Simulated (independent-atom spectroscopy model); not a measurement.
# Electron backscattering and penetration of SmSb₂Au

Material: SmSb₂Au, density 9.76 g/cm³ (from a DFT-relaxed cell). Simulated by single-scattering Monte Carlo in a thick homogeneous target (6000 tracks per energy, so values carry statistical noise): Dirac partial-wave elastic cross sections of free atoms and continuous slowing down by the Joy-Luo formula, without straggling or secondary electrons. Tracks are followed down to 3 % of the beam energy or 100 eV, whichever is larger.

Beam tilt 30° from the normal.

```
beam (keV)  backscatter coefficient  mean exit energy / beam energy  depth holding 99 % of tracks (nm)  median deposition depth (nm)  radius holding 90 % of exits (nm)
         2                     0.45                            0.73                                 36                           9.3                                 16
        25                     0.49                            0.78                               1400                           400                                740
        50                     0.49                            0.78                               4300                          1200                               2300
```

Run: 2.4 s of CPU time on 1 thread of Intel(R) Xeon(R) Processor @ 2.60GHz (shared host), peak memory 0.87 GiB.
